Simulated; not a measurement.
Input:

Input:
```yaml
crystal:
  lattice:
    - [2.9735075715, 0.0, 0.0]
    - [-1.4867537857, 2.5751330952, 0.0]
    - [0.0, 0.0, 5.7223175639]
  atoms:
    - { symbol: Cd, position: [0.3333333333, 0.6666666667, 0.75] }
    - { symbol: Cd, position: [0.6666666667, 0.3333333333, 0.25] }
kpoints:
  mp_grid: { grid: [16, 16, 7] }
  band_path:
    path:
      - [[0.0, 0.0, 0.0], [0.5, 0.0, 0.0], [0.3333333333, 0.3333333333, 0.0], [0.0, 0.0, 0.0], [0.0, 0.0, 0.5], [0.5, 0.0, 0.5], [0.3333333333, 0.3333333333, 0.5], [0.0, 0.0, 0.5]]  # Γ-M-K-Γ-A-L-H-A
      - [[0.5, 0.0, 0.5], [0.5, 0.0, 0.0]]  # L-M
      - [[0.3333333333, 0.3333333333, 0.5], [0.3333333333, 0.3333333333, 0.0]]  # H-K
    npoints: 12
hamiltonian:
  xc: r2scan
  pseudopotentials: { kind: paw }
scf:
  n_extra_bands: 8
  convergence: { dr2_threshold: 0.0000000001 }
  occupations: { method: gaussian, width: 0.1 }
checkpoint: { write: metal.run }
output:
  forces: true
  stress: true
  eigenvalues: true
  cutoff_correction: 700 eV
  dos:
    e_range: [-15.0, 12.0]
    de: 0.05
    nscf_kmesh: { grid: [24, 24, 11] }
    projected: { site_lists: { cell: [Cd] } }
```

Output (shortened):

```
Pseudopotential: Cd, paw, valence charge 20
Functional definition: r2SCAN
Crystal: 2 atoms, lattice volume = 43.817 Å³
Basis set: ecut = 500 eV, 1137 PW (Γ), exchange–correlation on 96×96×180 points (64 copies of the dense FFT grid, shifted against one another)
Bands: 28, of which v1, the nominal top of the filled ones, is band 20 counted from 1 (19 counted from 0)
Symmetry: 24 space group operations
Space group: P63/mmc (ITA 194), of the structure as read, at distance tolerance 3.5e-5 Å
k-points: 120 of 1792
SCF iter   1: F=—  HF=-16536.354882 eV  |F-HF|=—  |Δ(HF+E_count)|=         —  Δρ=6.17e-3  dr2=8.66e-3  dr2_τ=1.32e-2  ethr=1.77e-3  ⟨swp⟩=5.5  Hψ=13778  notcnv=0  defer=58
preconditioner: auto → Kerker (q_TF=auto, 2.687 Å⁻¹)
SCF iter   2: F=—  HF=-16536.361312 eV  |F-HF|=—  |Δ(HF+E_count)|=   6.43e-3  Δρ=3.69e-3  dr2=3.28e-3  dr2_τ=4.94e-4  ethr=2.16e-5  ⟨swp⟩=2.0  Hψ=5072  notcnv=0  defer=262
SCF iter   3: F=—  HF=-16536.361371 eV  |F-HF|=—  |Δ(HF+E_count)|=   5.93e-5  Δρ=5.34e-4  dr2=1.24e-4  dr2_τ=6.81e-6  ethr=8.20e-6  ⟨swp⟩=2.0  Hψ=4480  notcnv=0  defer=262
SCF iter   4: F=—  HF=-16536.361461 eV  |F-HF|=—  |Δ(HF+E_count)|=   8.98e-5  Δρ=2.00e-4  dr2=2.90e-5  dr2_τ=3.48e-7  ethr=3.11e-7  ⟨swp⟩=3.0  Hψ=5489  notcnv=0  defer=262
SCF iter   5: F=—  HF=-16536.361470 eV  |F-HF|=—  |Δ(HF+E_count)|=   8.87e-6  Δρ=1.01e-4  dr2=6.75e-6  dr2_τ=4.27e-8  ethr=7.26e-8  ⟨swp⟩=2.4  Hψ=4442  notcnv=0  defer=262
SCF iter   6: F=—  HF=-16536.361480 eV  |F-HF|=—  |Δ(HF+E_count)|=   1.04e-5  Δρ=5.24e-5  dr2=1.18e-6  dr2_τ=2.03e-8  ethr=1.69e-8  ⟨swp⟩=2.3  Hψ=4513  notcnv=0  defer=262
SCF iter   7: F=—  HF=-16536.361479 eV  |F-HF|=—  |Δ(HF+E_count)|=   1.09e-6  Δρ=1.38e-5  dr2=1.04e-7  dr2_τ=1.77e-9  ethr=2.96e-9  ⟨swp⟩=2.0  Hψ=4534  notcnv=0  defer=262
SCF iter   8: F=—  HF=-16536.361479 eV  |F-HF|=—  |Δ(HF+E_count)|=   1.99e-7  Δρ=2.60e-6  dr2=2.72e-9  dr2_τ=5.39e-11  ethr=2.60e-10  ⟨swp⟩=2.0  Hψ=4535  notcnv=0  defer=262
SCF iter  10: F=-16536.361479 eV  HF=-16536.361479 eV  |F-HF|=7.28e-12  |Δ(HF+E_count)|=  5.42e-10  Δρ=2.05e-7  dr2=1.88e-11  dr2_τ=6.07e-13  ethr=1.00e-12  ⟨swp⟩=8.5  Hψ=14728  notcnv=0
SCF 1 converged in 10 iterations: F = -16536.361479 eV  dr2 = 1.88e-11
NSCF: frozen V_eff on 111 k-points
NSCF: frozen V_eff on 366 k-points
SCF converged after 10 iterations
Free energy (F): -16536.361479 eV
Harris-Foulkes:  -16536.361479 eV  (|F-HF|=7.28e-12)
Internal energy: -16536.359328 eV  (E = F + TS)
E sigma→0 (E₀):  -16536.360404 eV
Entropy (-TS):   -0.002151 eV (-1.076 meV/atom)
Estimated correction to a cutoff of 700 eV: -0.006473 eV
Fermi energy:    14.380105 eV
--- Per-component energies (eV) ---
  E_band       = -848.025574
  E_kinetic    = 1010.804714
  E_local      = -5944.389072  (includes V_loc(G=0)·N_el)
  E_nonlocal   = 65.464693
  E_hartree    = 2797.899954
  E_xc         = -337.836255
  E_vxc        = -494.176654  (∫ρ·V_xc dr)
  E_paw        = -8208.608084  (= ΣΔE_a)
  E_vpaw       = -1116.741773  (= ΣTr[D̂ρ^β])
  E_aug_tail   = 0.000011  (compensation charges beyond the density's cutoff)
  E_vtau       = 35.212413  (kinetic-family band-sum trace: ∫τ·v_τ [+ j·A + Jᵃ·Aᵃ] dr)
  E_ewald      = -5918.565749
  E_core_change = -1.129541  (= ΣΔE_core)
  E_smearing   = -0.002151  (= −TS)
  E_closure    = 0.000000  (closes the sum)
  Σ components = -16536.361479   (vs F -16536.361479, Δ=0.00e0)
  [band-id]    e_kinetic+e_local+e_nonlocal+2·e_hartree+e_vxc+e_vpaw+e_augmentation_tail+e_vtau = -848.025760   (vs E_band -848.025574, Δ=-1.86e-4)
--- Forces (eV/Å), atoms counted from 1 ---
  atom   1  Cd     0.00000000     0.00000000     0.00000000
  atom   2  Cd     0.00000000     0.00000000     0.00000000
  max |Σ_I F_I| component: 9.25e-18 eV/Å
--- Stress (GPa, compression-positive) ---
       -0.000468       0.000000       0.000000
        0.000000      -0.000468       0.000000
        0.000000       0.000000      -0.000886
  P = ⅓ Tr σ = -0.0006 GPa (-0.006 kbar)
--- Band table (eV; the first three rows and the last of 120) ---
  k-point 0: bands = ["-91.7097", "-91.7087", "-51.8593", "-51.8423", "-51.8084", "-51.8084", "-51.8067", "-51.8067", "4.0182", "4.2600", "4.6846", "4.6846", "4.7298", "4.7298", "5.2268", "5.2268", "5.3081", "5.4473", "5.4473", "10.9760", "11.3158", …
  k-point 1: bands = ["-91.7096", "-91.7088", "-51.8584", "-51.8431", "-51.8083", "-51.8083", "-51.8068", "-51.8068", "4.0301", "4.2480", "4.6842", "4.6842", "4.7254", "4.7254", "5.2405", "5.2405", "5.4308", "5.4386", "5.4386", "9.6251", "12.8662", "23.3878", …
  k-point 2: bands = ["-91.7095", "-91.7089", "-51.8561", "-51.8454", "-51.8081", "-51.8081", "-51.8070", "-51.8070", "4.0633", "4.2142", "4.6848", "4.6848", "4.7142", "4.7142", "5.2769", "5.2769", "5.4133", "5.4133", "5.7982", "8.3297", "14.7573", "21.2582", …
  k-point 119: bands = ["-91.7040", "-91.7040", "-51.8523", "-51.8522", "-51.8461", "-51.8457", "-51.8412", "-51.8411", "4.5064", "4.5220", "4.6564", "4.7000", "4.8184", "4.8805", "5.0276", "5.0401", "5.4002", "5.4298", "14.5337", "15.1850", "16.2032", …
```

Cost: very roughly 40 core-seconds on shared cores.

Space group P6_3/mmc (hcp (Mg type)). The r²SCAN relaxation kept the symmetry of its start. Scalar-relativistic: spin–orbit coupling is off unless named, which matters more the heavier the elements.

Potentials: the later of the program's two PAW sets.

The program is a plane-wave DFT code.
